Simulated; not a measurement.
The relaxed structure here is a generated cell of GaP: the first start was made by placing the elements on the sites of a structure type, and the end was not matched to a known phase here, so it may be hypothetical. Known forms of GaP include space group No. 216.

The end point of a relaxation of GaP. Method: r2SCAN (plane waves to 500 eV, PAW, scalar-relativistic).

```cif
data_Ga2P2
_chemical_formula_sum 'Ga2 P2'
_space_group_name_H-M_alt 'P 1'
_space_group_IT_number 1
_cell_length_a 3.59256
_cell_length_b 3.59256
_cell_length_c 6.45053
_cell_angle_alpha 90.000
_cell_angle_beta 90.000
_cell_angle_gamma 90.000
loop_
_space_group_symop_operation_xyz
  'x, y, z'
loop_
_atom_site_label
_atom_site_type_symbol
_atom_site_fract_x
_atom_site_fract_y
_atom_site_fract_z
_atom_site_occupancy
Ga1 Ga 0.00000 0.50000 0.00000 1
Ga2 Ga 0.50000 0.00000 0.50000 1
P1 P 0.00000 0.00000 0.25000 1
P2 P 0.00000 0.00000 0.75000 1
```

Problem. Find the space group and the Wyckoff positions (tolerance 0.01 Å).

Solution. Space group P4₂/mmc (No. 131); a = b = 3.593 Å, c = 6.451 Å, α = β = γ = 90.00°

| atom | site | symmetry | x | y | z |
|---|---|---|---|---|---|
| Ga | 2c | mmm. | 0.0000 | 0.5000 | 0.0000 |
| P | 2e | -4m2 | 0.0000 | 0.0000 | 0.2500 |

Problem. Give the shortest distances between elements (the closest pairs, up to four, under 3.6 Å).

Solution. Ga–P 2.41 Å; P–P 3.23 Å; Ga–Ga 3.59 Å.

```json
{
 "volume_per_atom": "20.81 Å³",
 "band_gap": "zero (metallic)",
 "Density of states at the Fermi level": "about 0.41 states/eV/atom (0.05 eV Fermi–Dirac broadening, 13×13×7 k-mesh)"
}
```

No spin polarisation in the result.

The run could not lose the symmetry of its start: the end is stationary, and may be a saddle point rather than a minimum.

All atoms sit on sites fixed by symmetry, so only the cell could relax.
